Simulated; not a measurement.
Question: Each is relaxed and computed with DFT-r²SCAN with PAW potentials. Which is the only one with a gap?
A) Ta3Ge, I-4 (Ta on 8g, Ta on 8g, Ta on 8g, Ge on 8g)
B) GaSb, nearly rock salt
C) SrGaSi, P-6m2 (Sr on 1a, Ga on 1d, Si on 1f)
D) MnGa2S4, I-4 (Mn on 2d, Ga on 2c, Ga on 2b, S on 8g)

Answer: D, MnGa2S4, I-4 (Mn on 2d, Ga on 2c, Ga on 2b, S on 8g). MnGa2S4: gap 2.04 eV (indirect); SrGaSi: metal; GaSb: metal; Ta3Ge: metal. Spin orders computed, not proven ground states: MnGa2S4, I-4 (Mn on 2d, Ga on 2c, Ga on 2b, S on 8g) ferromagnetic. Constructed cells (a structure type filled with these elements, in neither database checked): GaSb, nearly rock salt. Not the usual ambient phase: GaSb, nearly rock salt. Standing as an ambient phase not checked: MnGa2S4, I-4 (Mn on 2d, Ga on 2c, Ga on 2b, S on 8g); SrGaSi, P-6m2 (Sr on 1a, Ga on 1d, Si on 1f); Ta3Ge, I-4 (Ta on 8g, Ta on 8g, Ta on 8g, Ge on 8g). Perhaps ordered models of mixed-site phases: SrGaSi, P-6m2 (Sr on 1a, Ga on 1d, Si on 1f). All cells were relaxed under the symmetry of their starts (and spin orders); stability against distortions was not tested throughout. Rows with no word on spin ran without spin polarisation. Scalar-relativistic: spin–orbit coupling is off unless named, which matters more the heavier the elements.

Potentials: the later of the program's two PAW sets.
